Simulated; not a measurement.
Input:

CoP:
```cif
data_Co4P4
_chemical_formula_sum 'Co4 P4'
_space_group_name_H-M_alt 'P 1'
_space_group_IT_number 1
_cell_length_a 5.02674
_cell_length_b 3.25056
_cell_length_c 5.50373
_cell_angle_alpha 90.000
_cell_angle_beta 90.000
_cell_angle_gamma 90.000
loop_
_space_group_symop_operation_xyz
  'x, y, z'
loop_
_atom_site_label
_atom_site_type_symbol
_atom_site_fract_x
_atom_site_fract_y
_atom_site_fract_z
_atom_site_occupancy
Co1 Co 0.49854 0.25000 0.69733 1
Co2 Co 0.50146 0.75000 0.30267 1
Co3 Co 0.00146 0.75000 0.19733 1
Co4 Co 0.99854 0.25000 0.80267 1
P1 P 0.69142 0.25000 0.08160 1
P2 P 0.30858 0.75000 0.91840 1
P3 P 0.80858 0.75000 0.58160 1
P4 P 0.19142 0.25000 0.41840 1
```

This is the r²SCAN-relaxed structure.

### Question
All from r²SCAN in a plane-wave PAW code, unless another level is named. Estimate the bulk modulus (Birch–Murnaghan fit).

### Answer
204 GPa.

### Question
And the highest zone-centre frequency?

### Answer
445 cm⁻¹.

Space group Pnma. The first step of the workflow began from a Materials Project structure, measured or hypothetical; the Crystallography Open Database files this formula in space group No. 62, but the cells were not matched. Its standing as an ambient phase is unchecked. The r²SCAN relaxation kept the symmetry of its start; its stability against distortions is not shown here. No spin polarisation was allowed. As this level gives no gap, phonon frequencies hold no LO–TO term and depend on the k-mesh and smearing (Fermi–Dirac, 0.1 eV here).

Potentials: the later of the program's two PAW sets.
